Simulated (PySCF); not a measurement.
## Data sheet of the cation HBF⁺ (charge +1, singlet, linear; SMILES of the neutral parent [BH]F)

| quantity | value | level | conditions |
|---|---|---|---|
| highest occupied level | -21.96 eV | B3LYP/def2-TZVPD, PySCF | [1] |
| highest occupied level | -26.52 eV | HF/def2-TZVPD, PySCF | [2] |
| highest occupied level | -23.76 eV | M06-2X/def2-TZVPD, PySCF | [1] |
| highest occupied level | -20.47 eV | PBE/def2-TZVPD, PySCF | [2] |
| highest occupied level | -20.46 eV | PBE/def2-TZVPD, PySCF | [1] |
| mean static polarisability | 10.0 bohr³ | B3LYP/def2-TZVPD, PySCF | [1] |
| mean static polarisability | 9.18 bohr³ | HF/def2-TZVPD, PySCF | [2] |
| mean static polarisability | 9.77 bohr³ | M06-2X/def2-TZVPD, PySCF | [1] |
| mean static polarisability | 10.3 bohr³ | PBE/def2-TZVPD, PySCF | [1] |
| mean static polarisability | 10.4 bohr³ | PBE/def2-TZVPD, PySCF | [2] |
| orbital gap | 12.19 eV | B3LYP/def2-TZVPD, PySCF | [1] |
| orbital gap | 21.13 eV | HF/def2-TZVPD, PySCF | [2] |
| orbital gap | 15.59 eV | M06-2X/def2-TZVPD, PySCF | [1] |
| orbital gap | 9.84 eV | PBE/def2-TZVPD, PySCF | [1] |
| orbital gap | 9.82 eV | PBE/def2-TZVPD, PySCF | [2] |

[1] gas phase, geometry PBE0-D3(BJ)/def2-TZVPD. [2] gas phase, geometry ωB97X-D3(BJ)/def2-TZVPD.

Levels differ between rows, so values are not all on one footing.
